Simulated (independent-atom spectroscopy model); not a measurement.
# Li₂Al₂P₂O₉F: electron backscattering and penetration

Material: Li₂Al₂P₂O₉F, density 2.943 g/cm³ (from a DFT-relaxed cell). Monte Carlo simulation with 6000 electron tracks, free-atom Dirac elastic cross sections and the Joy-Luo stopping power; no straggling, secondaries or channelling.

Beam tilt 45° from the normal.

```tsv
beam (keV)	backscatter coefficient	mean exit energy / beam energy	depth holding 99 % of tracks (nm)	median deposition depth (nm)	radius holding 90 % of exits (nm)
10	0.22	0.62	830	270	620
20	0.21	0.63	2800	920	2100
25	0.21	0.63	4000	1300	3000
```

Run: 1.1 s of CPU time on 1 thread of Intel(R) Xeon(R) Processor @ 2.60GHz (shared host), peak memory 0.87 GiB.
